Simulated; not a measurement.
Given:

TiPt (CsCl type)

```yaml
crystal:
  lattice:
    - [6.22981, 0.00000, 0.00000]
    - [0.00000, 3.11491, 0.00000]
    - [0.00000, 0.00000, 3.11491]
  atoms:
    - { symbol: Ti, position: [0.25000, 0.50000, 0.50000] }
    - { symbol: Ti, position: [0.75000, 0.50000, 0.50000] }
    - { symbol: Pt, position: [0.00000, 0.00000, 0.00000] }
    - { symbol: Pt, position: [0.50000, 0.00000, 0.00000] }
```

The atoms are displaced by Q × the pattern below (from a DFPT mode at X = (0.5, 0.0, 0.0), largest move 1; Q in Å), at fixed cell. (q is in reciprocal vectors of the primitive cell; the cell shown is doubled to hold the pattern.)

```json
[
 {"atom": "Pt3", "x": "1.000", "y": "0.000", "z": "0.000"},
 {"atom": "Pt4", "x": "-1.000", "y": "0.000", "z": "0.000"}
]
```

Atoms not listed stay in place.

The numbers are results of LDA (plane waves to 420 eV, PAW, scalar-relativistic), not measurements. k mesh 8×15×15 (Γ-centred), Fermi-Dirac smearing 0.05 eV. Energies are smeared free energies. With partly filled bands, energies and forces of such displacements shift with the k mesh and the smearing. Spin-orbit coupling is left out, though Pt is heavy. TiPt is run without spin polarisation. TiPt was relaxed with its symmetry unable to fall. The zero of ΔE is the undisplaced structure.

The scan covers Q from -0.100 to 0.100 Å in 13 points.

Question: Is this a single well or a double well?

Answer: A single well with its minimum at or next to zero displacement.

Question: Which space group does the distorted structure have?

Answer: P4/mmm (No. 123), lowered from Pm-3m.

Question: What is the energy change at Q = 0.100 Å?

Answer: 25.6 meV/cell.

Question: What harmonic wavenumber does the curvature at Q = 0 give?

Answer: 51 cm⁻¹.

(For displaced atoms, the force is minus the slope of the energy, and its curvature is a force constant, which sets phonon frequencies.)
